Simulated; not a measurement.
In PBE in a plane-wave PAW code, NiPt3 in the Cu3Au type structure (Pm-3m) relaxes to a = 3.877 Å. Ni has 12 nearest neighbours from 2.74 Å (cuboctahedral); Pt has 12 nearest neighbours from 2.74 Å (cuboctahedral). Against the elements it lies at -0.067 eV/atom, with no fitted shifts.

Electronic character: metallic (no gap). The magnetic state found is ferromagnetic. The net moment is 0.26 μB per atom.

An equation-of-state fit gives a bulk modulus of 232 GPa. The relaxed-ion elastic constants in GPa are C11 = 315, C12 = 192, C44 = 104. The elastic constants imply a Debye temperature near 293 K. Bader charges are Ni +0.46, Pt -0.15 e.

The first step of the workflow began from a Materials Project structure, measured or hypothetical; the Crystallography Open Database copy checked does not list it. Whether it is the stable phase at ambient conditions was not checked. The PBE relaxation kept the symmetry of its start; its stability against distortions is not shown here. The final state is ferromagnetic, chosen from 4 collinear starts compared on coarse meshes (ties went to the first, and starts can fall back to one state), not a proven ground state. As this level gives no gap, shear constants depend on the k-mesh and smearing (Fermi–Dirac, 0.1 eV here). On the denser mesh and wider smearing of the elastic run this cell carries a stress of 0.4 GPa. The references are the lowest solids computed at this level, not always the standard phases. Scalar-relativistic: spin–orbit coupling is off unless named, which matters more the heavier the elements.

Potentials: the later of the program's two PAW sets.
